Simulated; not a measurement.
## Stress against strain in HfC

```yaml
crystal:
  lattice:
    - [0.00000, 2.32500, 2.32500]
    - [2.32500, 0.00000, 2.32500]
    - [2.32500, 2.32500, 0.00000]
  atoms:
    - { symbol: Hf, position: [0.50000, 0.50000, 0.50000] }
    - { symbol: C, position: [0.00000, 0.00000, 0.00000] }
```

Atoms are numbered in the order listed.

The cell comes from COD entry 1539502, which wasn't checked; take it as a given geometry.

Spin–orbit coupling is left out, though it moves levels of the heavy atoms by tenths of an eV or more.

All numbers below come from an electronic-structure code, DFT, LDA, all-electron LAPW, scalar-relativistic.

The runs use a Γ-centred 12×12×12 k mesh, Fermi–Dirac smearing of 0.05 eV, basis error target 0.25 meV/atom, no spin polarisation.

The strain is applied along the Cartesian axes of the cell as listed (γ is the engineering shear, twice εxy = εyz = εzx). Fractional coordinates are held (clamped ions).

σ is the change of stress from the unstrained cell, whose pressure is -11.78 GPa (positive in compression); in σ tension is positive, so slopes are stress–strain coefficients at that pressure. In a metal the k mesh adds noise.

Only quantities that a quadratic follows smoothly over the whole series are listed; rougher ones are left out.

```csv
γ,σxy (GPa)
-0.0200,-3.35
-0.0100,-1.70
0.0000,0.00
0.0200,3.54
```

(1) Fit the series and read off the stiffness at zero strain.

(2) One run, at γ = 0.0100, is withheld. Predict its row.

## Answers

(1) Least-squares fits y = p0 + p1 x + p2 x² to the rows give σxy (GPa): p1 = 172, p2 = 240. So C44 (clamped ions) = 172 GPa.

(2) The fits give 1.75; the run gave 1.75.

Time and hardware: 5 timed runs behind this (inputs of 2 atoms) took 19 to 44 s of wall time each (median 42 s), on one thread of Intel Xeon 6975P-C (Granite Rapids) or Intel Xeon Platinum 8488C (Sapphire Rapids). Launch command: `dft run input.yaml --threads 1 --pin off --max-ram 3072MiB --backend cpu --events-out ev --progress --plain --runs-dir out`. The hosts were shared, so the times are rough. The program was a development build.
